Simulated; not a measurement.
NbRu:
```xyz
2
Lattice="3.0580 0.0000 0.0000 0.0000 3.0580 0.0000 0.0000 0.0000 3.4179" Properties=species:S:1:pos:R:3 pbc="T T T"
Nb     0.0000     0.0000     0.0000
Ru     1.5290     1.5290     1.7089
```

Relaxed with PBE.

### Question
Map the electron localisation function on the plane through (0.000, 0.000, 0.000) spanned by u = [1, 0, 0] and v = [0, 1, 1] in lattice vectors, from PBE (plane waves, PAW).

### Answer
x is the fraction of u, y of v (the angle between them is 90°; rows are the nearest grid lines); atoms in the plane: Nb at (0.00, 0.00), Ru at (0.50, 0.50).
```
|02898311211389820|
|25997211211279952|
|89995112321159998|
|99963113431136999|
|77531123432113577|
|22111233333211122|
|11122322222322111|
|22332334443323322|
|43323467776432334|
|43223688888632234|
|43114787678741134|
|42115774147751124|
|42115774147751124|
|43114787678741134|
|43223688888632234|
|43323467776432334|
|22332334443323322|
|11122322222322111|
|22111233333211122|
|77531123432113577|
|99963113431136999|
|89995112321159998|
|25997211211279952|
|02898311211389820|
```
Scale: ten equal steps from 0.090 (start of '0') to 0.779 (end of '9'), in the order '0123456789'; x runs from 0.000 to 1.00, y from 0.000 (bottom) to 1.00 (top).

The density is the valence pseudo-density with augmentation charge, so density and ELF within about 1 Å of a nucleus are not all-electron values.

Space group P4/mmm (L1₀ or tetragonal B2). The first step of the workflow began from a Materials Project structure, measured or hypothetical; the Crystallography Open Database files this formula in space group No. 123, but the cells were not matched. Whether it is the stable phase at ambient conditions was not checked. Symmetry was held in the PBE relaxation; of distortions, only those at the zone centre were tested. No spin polarisation was allowed.

Potentials: the later of the program's two PAW sets.
